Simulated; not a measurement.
With PBE in a plane-wave PAW code, V in the diamond structure (Fd-3m) relaxes to a = 5.468 Å. V has 4 nearest neighbours from 2.37 Å (tetrahedral).

Electronic character: metallic (no gap). The magnetic state found is ferromagnetic.

An equation-of-state fit gives a bulk modulus of 594 kbar.

The start of the workflow was typed in or built on a structure type; neither database checked (COD, Materials Project) lists it. It is not the phase usual at ambient conditions (space group No. 229). The cell was relaxed with PBE under the symmetry of its start; whether a distortion lowers the energy is not shown. The final state is ferromagnetic, chosen from 4 collinear starts compared on coarse meshes (ties went to the first, and starts can fall back to one state), not a proven ground state.

Potentials: the later of the program's two PAW sets.
